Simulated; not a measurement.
hypothetical SnO₂ (space group P4_2/nmc)

```
SnO2
1.0
    3.59271     0.00000     0.00000
    0.00000     3.59271     0.00000
    0.00000     0.00000     5.53234
Sn O
2 4
Cartesian
  0.00000   0.00000   0.00000
  1.79635   1.79635   2.76617
  0.00000   1.79635   0.97825
  0.00000   1.79635   3.74441
  1.79635   0.00000   1.78792
  1.79635   0.00000   4.55409
```

The numbers are results of PBE (plane waves to 420 eV, PAW, scalar-relativistic), not measurements. Harmonic phonons by density-functional perturbation theory on a 10×10×6 k mesh, in cm⁻¹; i marks imaginary ones, q is in fractions of the reciprocal vectors of the cell shown, and the three acoustic modes at Γ are left out. The non-analytic (LO-TO) term is not included, so polar modes at Γ have their transverse values. The program warned that its band solver left a few bands short of their tolerance. SnO2 was placed on the given prototype; in this space group it isn't among the measured cells at hand, so it is a hypothetical phase, unless it forms under other conditions; the measured ambient cells at hand have space group No. 136. SnO2 was relaxed with its symmetry unable to fall.

### Question
Does any mode at Γ, X = (0.5, 0.0, 0.0), M = (0.5, 0.5, 0.0), Z = (0.0, 0.0, 0.5) come out imaginary?

### Answer
Unstable at this level: the lowest mode is 145i cm⁻¹ at M = (0.5, 0.5, 0.0).

### Question
Predict the phonon wavenumbers at Γ, X = (0.5, 0.0, 0.0), M = (0.5, 0.5, 0.0), Z = (0.0, 0.0, 0.5).

### Answer
| q | wavenumbers (cm⁻¹) |
|---|---|
| Γ | 46 (×2), 127 (×2), 185, 269, 338 (×2), 363, 526, 548 (×2), 550, 682 (×2) |
| X = (0.5, 0.0, 0.0) | 91 (×2), 106 (×2), 207 (×2), 256 (×2), 258 (×2), 355 (×2), 506 (×2), 621 (×2), 659 (×2) |
| M = (0.5, 0.5, 0.0) | 145i (×2), 187 (×2), 190 (×2), 217 (×2), 243 (×2), 383 (×2), 504 (×2), 607 (×2), 654 (×2) |
| Z = (0.0, 0.0, 0.5) | 38i (×2), 32 (×2), 132 (×2), 134 (×2), 340 (×2), 457 (×2), 546 (×2), 548 (×2), 682 (×2) |
